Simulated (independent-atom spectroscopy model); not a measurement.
Calculated for a thin film: kinematic factor at the mean atomic weight, Rutherford cross section in the laboratory frame with L'Ecuyer screening, area = atoms × cross section. Energy loss, isotope splitting and nuclear resonances are left out, resolution is ideal, and atoms about as light as the ion give no peak. Conditions: 2.3 MeV ⁴He ions, scattering angle 150°.

Q: Which composition gives this spectrum?

```
energy (keV)  relative intensity
        1759               100.0
        1944                29.4
        2092                79.0
```

In this model the signal per atom, relative to the largest, is 0.165 for the peak at 1759, 0.372 for the peak at 1944, 1.00 for the peak at 2092.

A. Gd₃Y₃Fe₂₃
B. Gd₂YFe₁₂
C. Gd₂Y₄Fe₂₁
D. Gd₂YFe₂₁

A: A. Assignments: 1759 Fe, 1944 Y, 2092 Gd. Intensity over signal per atom gives Fe 100.0/0.165 ≈ 610, Y 29.4/0.372 ≈ 79, Gd 79.0/1.00 ≈ 79, in the ratio 23 : 3 : 3.
